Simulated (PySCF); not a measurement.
A molecule has these computed properties:

```
Quantity                                                                                                Value
-------------------------------------------------------------------------------------------------  ----------
dipole moment (M06-2X/def2-TZVPD, PySCF; gas phase, geometry B3LYP-D3(BJ)/def2-TZVP)                   2.04 D
mean static polarisability (PBE0/def2-TZVPD, PySCF; gas phase, geometry PBE0-D3(BJ)/def2-TZVP)     61.0 bohr³
dipole moment (PBE/def2-TZVPD, PySCF; gas phase, geometry B3LYP-D3(BJ)/def2-TZVP)                      1.75 D
mean static polarisability (M06-2X/def2-TZVPD, PySCF; gas phase, geometry B3LYP-D3(BJ)/def2-TZVP)  61.8 bohr³
dipole moment (PBE/def2-TZVPD, PySCF; gas phase, geometry PBE0-D3(BJ)/def2-TZVP)                       1.65 D
dipole moment (PBE0/def2-TZVPD, PySCF; gas phase, geometry PBE0-D3(BJ)/def2-TZVP)                      1.93 D
mean static polarisability (PBE/def2-TZVPD, PySCF; gas phase, geometry B3LYP-D3(BJ)/def2-TZVP)     62.4 bohr³
mean static polarisability (PBE/def2-TZVPD, PySCF; gas phase, geometry PBE0-D3(BJ)/def2-TZVP)      61.7 bohr³
```

To which candidate do these values belong?
A. FZn (SMILES [F][Zn], multiplicity 2)
B. F2Zn (SMILES [F][Zn][F])
C. HSZn (SMILES [SH][Zn], multiplicity 2)
D. C2H5Zn (SMILES C[CH2][Zn], multiplicity 2)

C, HSZn (SMILES [SH][Zn], multiplicity 2). The others differ: C2H5Zn (SMILES C[CH2][Zn], multiplicity 2) has dipole moment 0.47 D (PBE0/def2-TZVPD, PySCF; gas phase, geometry B3LYP-D3(BJ)/def2-SVP) and mean static polarisability 73.7 bohr³ (PBE0/def2-TZVPD, PySCF; gas phase, geometry B3LYP-D3(BJ)/def2-SVP); F2Zn (SMILES [F][Zn][F]) has dipole moment 0.00 D (M06-2X/def2-TZVPD, PySCF) and mean static polarisability 19.3 bohr³ (M06-2X/def2-TZVPD, PySCF); FZn (SMILES [F][Zn], multiplicity 2) has mean static polarisability 33.1 bohr³ (PBE0/def2-TZVPD, PySCF; gas phase, geometry r2SCAN-D4/def2-TZVPD) and dipole moment 3.07 D (PBE0/def2-TZVPD, PySCF; gas phase, geometry r2SCAN-D4/def2-TZVPD).
